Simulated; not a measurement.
For a tunnel junction or a leaky gate film, the slowest evanescent state at the electrodes' Fermi level sets the resistance.

The reference row is sapphire. The Fermi level is put at mid-gap. Of the planes computed for each crystal, the one with the slowest decay is listed. Wanted: the thickness for 6 decades of attenuation, and how many decades a 1.0 nm film gains over the reference.

Levels of theory: plane, in the cell as filed, gap, decay constant k, slowest state: r²SCAN, complex band structure, on cells taken as filed or relaxed beforehand.

Whether these are the forms stable at ambient conditions was not checked: K2WO4 (C2/m, mS28); Rb2MoO4 (C2/m, mS28); K2MoO4 (C2/m, mS28). Cells under pressure at the level used (negative: too large): sapphire −7 GPa. Spin–orbit coupling is left out unless named; no shift is given for K2WO4 (C2/m, mS28), Rb2MoO4 (C2/m, mS28), K2MoO4 (C2/m, mS28).

Model: decades per nm = 2k × 10 Å/ln 10 = 8.686 k; thickness = 6/(decades per nm); extra decades of a 1.0 nm film = 1.0 × (row − reference).

```
crystal                        plane, in the cell as filed  gap on the mesh (eV)  k at mid-gap (1/Å)  planes computed  slowest state  decades per nm  thickness (nm)  decades beyond the reference
-----------------------------  ---------------------------  --------------------  ------------------  ---------------  -------------  --------------  --------------  ----------------------------
K2WO4 (C2/m, mS28)                                   (001)                  5.21               0.503                3           at Γ           4.369            1.37                           1.0
sapphire (α-Al2O3), reference                        (001)                  6.77               0.391                3           at Γ           3.396            1.77                           0.0
Rb2MoO4 (C2/m, mS28)                                 (001)                  4.90               0.515                3           at Γ           2.460            2.44                          −0.9
K2MoO4 (C2/m, mS28)                                  (001)                  4.79               0.524                3           at Γ           4.551            1.32                           1.2
```

Task: In one row the value of «decades per nm» was worked out wrongly and carried along the row. Which row, and what follows once it is corrected?

Result: The row of Rb2MoO4 (C2/m, mS28) shows 2.460. From its own inputs, decades per nm: 8.686 × 0.515 = 4.473. Carried on: thickness: 6/4.473 = 1.34 nm; decades beyond the reference: 1.0 × (4.473 − 3.396) = 1.1. The other rows agree with the rules.

With the correction: By decades per nm (highest first): K2MoO4 (C2/m, mS28) (4.551 ± 0.27) ≈ Rb2MoO4 (C2/m, mS28) (4.473 ± 0.27) ≈ K2WO4 (C2/m, mS28) (4.369 ± 0.26), sapphire (3.396 ± 0.20). The ± follows from allowances picked for this note (decay constant k 6 %), carried to first order and added in quadrature; ≈ joins neighbours closer than their two ± added in quadrature. On this figure 3 of 3 candidates do clearly better than the reference.

The gaps are the functional's own, as a rule smaller than measured ones, and k shrinks with them; planes not computed could decay more slowly; interface matching and symmetry filtering by the electrodes are not included. Where several phases of a formula are at hand, those over 0.1 eV/atom above the lowest were not drawn (by r²SCAN where it compared them, else by the largest value; a layered or molecular lowest phase counts only with a dispersion term); other phases could lie lower still. Crystals of Pb, Bi, Tl or Hg, those whose gap spin–orbit coupling moves by over 0.3 eV, and those of Te, I or Sb with no such test at hand were not drawn. The rows are a sample and no shortlist: familiar crystals first, some related and some not, whatever their agreement with measurement; tables with many equal figures were not kept. Limits of the draw: gap over 1 eV, no layered crystals, primitive or conventional cells alone; no unfamiliar magnets, and cubic perovskites only if shown or known to be stable. As a rule kept out of such tables: 4f compounds, open-shell compounds run without a Hubbard term, cells found unstable in the tests at hand, cells close to a higher symmetry, and runs set to a pressure or over 12 % in volume from the crystal's fullest run.
